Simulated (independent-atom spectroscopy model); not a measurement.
K₂VH₂OF₅: X-ray fluorescence

Material: K₂VH₂OF₅, density 2.52 g/cm³ (from a DFT-relaxed cell). Calculated with the Sherman equation for a thick sample under monochromatic light: primary fluorescence only, ideal detector. Only a fixed set of main lines is modelled (Kα, Kβ; from Sc Lℓ, Lη, Lα, Lβ1-4,6,15, Lγ1-3; from Gd Mα and Mβ, which are rough), and Siegbahn partners within 80 eV are merged at their weighted mean. Lines under 1 keV or 0.3 % are left out.

Conditions: 17.479 keV photons, incidence 45°, take-off 45° from the surface.

```tsv
energy (keV)	assignment	relative intensity	depth (μm)
3.313	K Kα1,2	57.0	13
3.590	K Kβ1,3	8.2	16
4.950	V Kα1,2	100.0	12
5.427	V Kβ1,3	16.6	15
```

The depth is the 1/e sampling depth of each line in this geometry.

No peak is listed for H, O, F: its lines are not excited, lie outside the range or fall under the cut.
